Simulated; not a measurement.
HfN (rock salt), relaxed and computed with several functionals (plane waves, PAW).

```json
[
 {"functional": "PBE", "a (Å)": "4.548", "ΔH_f (eV/atom)": "-1.65", "B₀ by P(V) fit (GPa)": "263"},
 {"functional": "PBEsol", "a (Å)": "4.502", "ΔH_f (eV/atom)": "-1.87", "B₀ by P(V) fit (GPa)": "284"},
 {"functional": "r²SCAN", "a (Å)": "?", "ΔH_f (eV/atom)": "?", "B₀ by P(V) fit (GPa)": "?"}
]
```

Q: Complete the blanks.

A: 
- r²SCAN, a (Å): 4.526
- r²SCAN, ΔH_f (eV/atom): -1.87
- r²SCAN, B₀ by P(V) fit (GPa): 282

All cells were relaxed under the symmetry of their starts (and spin orders); stability against distortions was not tested throughout. Rows with no word on spin ran without spin polarisation. Scalar-relativistic: spin–orbit coupling is off unless named, which matters more the heavier the elements.

Potentials: the earlier of the program's two PAW sets. The files were generated under PBE; for other functionals the program regenerates the frozen cores, and for LDA and PBEsol the local potential too.

The program is a plane-wave DFT code.

Formation energies count from the lowest solids of the elements computed at the same level, not from gases.
